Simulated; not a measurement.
ZnHg, settings compared

input.yaml:

```yaml
crystal:
  lattice:
    - [2.192182, 3.796969, 0.0]
    - [-2.192182, 3.796969, 0.0]
    - [0.0, 0.0, 7.068064]
  atoms:
    - { symbol: Hg, position: [0.3333, 0.3334, 0.382] }
    - { symbol: Hg, position: [0.6666, 0.6667, 0.882] }
    - { symbol: Zn, position: [0.3333, 0.3334, 0.0] }
    - { symbol: Zn, position: [0.6666, 0.6667, 0.5] }
  symmetry: { tolerance: 0.0003 }
kpoints:
  mp_grid: { grid: [5, 5, 3], shift: [0, 0, 0] }
magnetization:
  spin_polarized: false
scf:
  occupations: { method: fermi_dirac }
hamiltonian:
  pseudopotentials: { kind: paw }
  xc: r2scan
basis:
  ecutwfc: 500
output:
  forces: true
  stress: true
  eigenvalues: true
```

Run with:

```bash
dft run input.yaml --threads 1 --pin off --max-ram 2560MiB --backend cpu --events-out ev --progress --plain --runs-dir out
```

Origin of the cell: a known structure type with other elements, at an estimated volume, so it need not be a known compound.

The smearing width isn't typed, so it takes its default of 0.1 eV.

Output of this run (shortened):

```
Warning: the atoms were moved onto the symmetric positions of the space group found under crystal.symmetry.tolerance 3.0e-4 (fractional; no operation is sought that the atoms, as they stand i […]
Pseudopotentials: kind: paw
Pseudopotential: Hg, paw, valence charge 20, recommended cutoff 500 eV (meta_gga), Hg.paw
Pseudopotential: Zn, paw, valence charge 12, recommended cutoff 500 eV (meta_gga), Zn.paw
Functional definition: r2SCAN
  exchange = r2scan_x(k0 = k0, k1 = k1, a1 = a1)
  correlation = r2scan_c
Crystal: 4 atoms, lattice volume = 117.664 Å³
Basis set: ecut = 500 eV, 2971 PW (Γ), exchange–correlation on 128×128×216 points (64 copies of the dense FFT grid, shifted against one another)
Bands: 39, of which v1, the nominal top of the filled ones, is band 32 counted from 1 (31 counted from 0)
Symmetry: 12 space group operations
[… 8 lines left out …]
Initial density: superposition of atomic densities (neutral atoms: chi_scale 0, normalization atom), corrected by the library's trained network
Functional: x = r2scan, c = r2scan; τ floored in thin density (d = 2e-4 eV/Å³)
SCF iter   1: F=—  HF=-34305.752494 eV  Δρ=1.20e-2  dr2=8.72e-2  dr2_τ=6.23e-3
SCF iter   2: F=—  HF=-34305.842845 eV  Δρ=1.67e-2  dr2=1.99e-1  dr2_τ=3.53e-3  defer=5
SCF iter   3: F=—  HF=-34305.734559 eV  Δρ=2.91e-3  dr2=6.80e-3  dr2_τ=2.54e-4  defer=5
SCF iter   4: F=—  HF=-34305.732014 eV  Δρ=9.60e-4  dr2=1.08e-3  dr2_τ=1.80e-4  defer=4
SCF iter   5: F=—  HF=-34305.731661 eV  Δρ=1.04e-4  dr2=1.31e-5  dr2_τ=8.96e-7  defer=4
SCF iter   6: F=—  HF=-34305.731662 eV  Δρ=1.98e-5  dr2=4.10e-7  dr2_τ=5.32e-8  defer=4
SCF iter   7: F=-34305.731662 eV  HF=-34305.731662 eV  Δρ=3.76e-6  dr2=1.92e-8  dr2_τ=3.64e-9
SCF 1 converged in 7 iterations: F = -34305.731662 eV  dr2 = 1.92e-8
SCF converged after 7 iterations
Free energy (F): -34305.731662 eV
Harris-Foulkes:  -34305.731662 eV  (|F-HF|=3.64e-10)
Internal energy: -34305.698383 eV  (E = F + TS)
E sigma→0 (E₀):  -34305.715023 eV
Entropy (-TS):   -0.033279 eV (-8.320 meV/atom)
Fermi energy:    7.339126 eV
--- Per-component energies (eV) ---
  E_band       = -1111.975569
  E_kinetic    = 1466.234516
  E_local      = -10703.545723  (includes V_loc(G=0)·N_el)
  E_nonlocal   = 1376.297944
  E_hartree    = 4560.778162
  E_xc         = -662.236952
  E_vxc        = -685.414281  (∫ρ·V_xc dr)
  E_paw        = -23637.563538  (= ΣΔE_a)
  E_vpaw       = -1734.316995  (= ΣTr[D̂ρ^β])
  E_aug_tail   = 0.000612  (compensation charges beyond the density's cutoff)
  E_vtau       = 47.207621  (kinetic-family band-sum trace: ∫τ·v_τ [+ j·A + Jᵃ·Aᵃ] dr)
  E_ewald      = -6705.000311
  E_core_change = -0.663093  (= ΣΔE_core)
  E_smearing   = -0.033279  (= −TS)
  Σ components = -34305.731662   (vs F -34305.731662, Δ=0.00e0)
--- Forces (eV/Å), atoms counted from 1 ---
  atom   1  Hg     0.000000    -0.000000    -0.087551
  atom   2  Hg    -0.000000    -0.000000    -0.087551
  atom   3  Zn    -0.000000    -0.000000     0.087391
  atom   4  Zn    -0.000000     0.000000     0.087391
  max |Σ_I F_I| component: 3.20e-4 eV/Å
--- Stress (GPa, compression-positive) ---
       -1.358780       0.000000       0.000000
        0.000000      -1.358780       0.000000
        0.000000       0.000000      -1.563721
  P = ⅓ Tr σ = -1.4271 GPa (-14.271 kbar)
```

The same input was run again with these changes:

1. `basis.ecutwfc` 500 → "250 eV"; `scf.algorithm` default → density_mixing
2. `crystal.symmetry` { tolerance: 0.0003 } → { detect: false }; `basis.xc_grid` default → 3
3. `accuracy` default → high
4. `crystal.lattice` scaled; `scf.max_iter` default → 60

```tsv
run	end	SCF iterations	P (GPa)	max force component (eV/Å)	moment (μB)	ΔE(σ→0) (meV/atom)
base	converged	7	-1.43	0.088	–	0
1	converged	8	-0.38	0.067	–	1289.88
2	converged	7	-1.43	0.088	–	0.07
3	converged	10	-1.43	0.087	–	-0.03
4	converged	8	5894.53	3.642	–	–
```

Energies are compared only where functional, datasets, charge and starting cell are the same.

Not properties of the system: run 1 (too coarse or loose: `basis.ecutwfc` = "250 eV"), run 4 (a lattice far too small).

Caveats of the base run: no spin-orbit coupling, though heavy elements are present; the k mesh is coarse if the cell is a metal.

Run 1: the cutoff lies below the datasets' advice.

Time of the base run: 11 s of wall time on 1 CPU thread(s) of a shared host, from the program's own first density.
